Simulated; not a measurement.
Ag₂Ge₂Ir, settings compared

Run with:

```bash
dft run input.yaml --threads 1 --pin off --max-ram 2560MiB --backend cpu --events-out ev --progress --plain --runs-dir out
```

The input file (plane waves):

```yaml
crystal:
  lattice:
    - [0.0, 4.033067, 0.0]
    - [4.033067, 0.0, 0.0]
    - [2.016534, 2.016534, -5.085379]
  atoms:
    - { symbol: Ir, position: [0.0, 0.0, 0.0] }
    - { symbol: Ag, position: [0.75, 0.25, 0.5] }
    - { symbol: Ag, position: [0.25, 0.75, 0.5] }
    - { symbol: Ge, position: [0.378, 0.378, 0.244] }
    - { symbol: Ge, position: [0.622, 0.622, 0.756] }
  symmetry: { tolerance: 0.0003 }
kpoints:
  mp_grid: { grid: [5, 5, 5], shift: [0, 0, 0] }
magnetization:
  spin_polarized: false
scf:
  occupations: { method: fermi_dirac }
hamiltonian:
  pseudopotentials: { kind: paw }
  xc: pbe
basis:
  ecutwfc: 420
output:
  forces: true
  stress: true
  eigenvalues: true
```

Origin of the cell: a known structure type with other elements, at an estimated volume, so it need not be a known compound.

The smearing width isn't typed, so it takes its default of 0.1 eV.

Output of this run (shortened):

```
Pseudopotentials: kind: paw
Pseudopotential: Ir, paw, valence charge 17, recommended cutoff 420 eV (normal), Ir.paw
Pseudopotential: Ag, paw, valence charge 19, recommended cutoff 420 eV (normal), Ag.paw
Pseudopotential: Ge, paw, valence charge 14, recommended cutoff 420 eV (normal), Ge.paw
Functional definition: PBE
  exchange = pbe_x(kappa = kappa, mu = beta*pi^2/3)
  correlation = pbe_c(beta = beta)
Crystal: 5 atoms, lattice volume = 82.717 Å³
Basis set: ecut = 420 eV, 1637 PW (Γ), exchange–correlation on 54×54×80 points (8 copies of the dense FFT grid, shifted against one another)
Bands: 50, of which v1, the nominal top of the filled ones, is band 42 counted from 1 (41 counted from 0)
Symmetry: 16 space group operations
Space group: I4/mmm (ITA 139), of the structure as read, at distance tolerance 1.3e-3 Å
[… 7 lines left out …]
Initial density: superposition of atomic densities (neutral atoms: chi_scale 0, normalization atom), corrected by the library's trained network
Functional: x = pbe(κ = 0.804, μ = 0.219515), c = pbe(β = 0.066725)
SCF iter   1: F=—  HF=-35701.481958 eV  Δρ=4.55e-3  dr2=2.30e-2  defer=2
SCF iter   2: F=—  HF=-35701.481827 eV  Δρ=2.51e-3  dr2=7.46e-3  defer=3
SCF iter   3: F=—  HF=-35701.480939 eV  Δρ=4.30e-4  dr2=2.49e-4  defer=3
SCF iter   4: F=—  HF=-35701.480908 eV  Δρ=1.61e-4  dr2=2.07e-5  defer=3
SCF iter   5: F=—  HF=-35701.480921 eV  Δρ=7.37e-5  dr2=4.69e-6  defer=3
SCF iter   6: F=—  HF=-35701.480920 eV  Δρ=2.78e-5  dr2=8.49e-7  defer=3
SCF iter   7: F=-35701.480920 eV  HF=-35701.480920 eV  Δρ=8.97e-6  dr2=9.88e-8
SCF 1 converged in 7 iterations: F = -35701.480920 eV  dr2 = 9.88e-8
SCF converged after 7 iterations
Free energy (F): -35701.480920 eV
Harris-Foulkes:  -35701.480920 eV  (|F-HF|=4.60e-8)
Internal energy: -35701.356388 eV  (E = F + TS)
E sigma→0 (E₀):  -35701.418654 eV
Entropy (-TS):   -0.124532 eV (-24.906 meV/atom)
Fermi energy:    17.004262 eV
--- Per-component energies (eV) ---
  E_band       = -829.919182
  E_kinetic    = 1910.278287
  E_local      = -10547.598716  (includes V_loc(G=0)·N_el)
  E_nonlocal   = 1068.840646
  E_hartree    = 4658.251029
  E_xc         = -792.078663
  E_vxc        = -903.502173  (∫ρ·V_xc dr)
  E_paw        = -21064.083577  (= ΣΔE_a)
  E_vpaw       = -1674.448846  (= ΣTr[D̂ρ^β])
  E_aug_tail   = 0.001305  (compensation charges beyond the density's cutoff)
  E_ewald      = -10934.966698
  E_smearing   = -0.124532  (= −TS)
  Σ components = -35701.480920   (vs F -35701.480920, Δ=0.00e0)
--- Forces (eV/Å), atoms counted from 1 ---
  atom   1  Ir    -0.000000    -0.000000     0.000000
  atom   2  Ag    -0.000000     0.000000     0.000000
  atom   3  Ag     0.000000    -0.000000     0.000000
  atom   4  Ge    -0.000000    -0.000000     4.815535
  atom   5  Ge     0.000000     0.000000    -4.815535
  max |Σ_I F_I| component: 0.00e0 eV/Å
--- Stress (GPa, compression-positive) ---
       21.377826      -0.000000       0.000000
       -0.000000      21.377826       0.000000
        0.000000       0.000000      12.212742
  P = ⅓ Tr σ = 18.3228 GPa (183.228 kbar)
```

The same input was run again with these changes:

1. `basis.ecutwfc` 420 → "18.4 Ry"; `scf.eigensolver.kind` default → davidson; `basis.precision` default → f64; `scf.lower_state_search` default → standard
2. `kpoints.mp_grid.shift` [0, 0, 0] → [0.5, 0.5, 0.5]
3. `basis.ecutrho_ratio` default → 6; `scf.lower_state_search` default → "off"
4. `scf.max_iter` default → 5

```csv
run,end,SCF iterations,P (GPa),max force component (eV/Å),moment (μB),ΔE(σ→0) (meV/atom)
base,converged,7,18.32,4.816,–,0
1,converged,8,16.97,4.797,–,1312.42
2,converged,7,18.44,4.923,–,-8.10
3,converged,7,18.32,4.816,–,0.01
4,SCF not converged,5,–,–,–,–
```

Energies are compared only where functional, datasets, charge and starting cell are the same.

Not properties of the system: run 1 (too coarse or loose: `basis.ecutwfc` = "18.4 Ry").

Caveats of the base run: no moments, though an odd count or open d shells may carry them; no spin-orbit coupling, though heavy elements are present; the k mesh is coarse if the cell is a metal.

Run 1: the cutoff lies below the datasets' advice.
Run 2: the k mesh keeps only part of the crystal's symmetry.

The base run took 2.8 s on 1 thread of Intel(R) Xeon(R) 6975P-C (Granite Rapids), with other jobs on the host, peak memory 0.48 GiB, from the program's own first density.
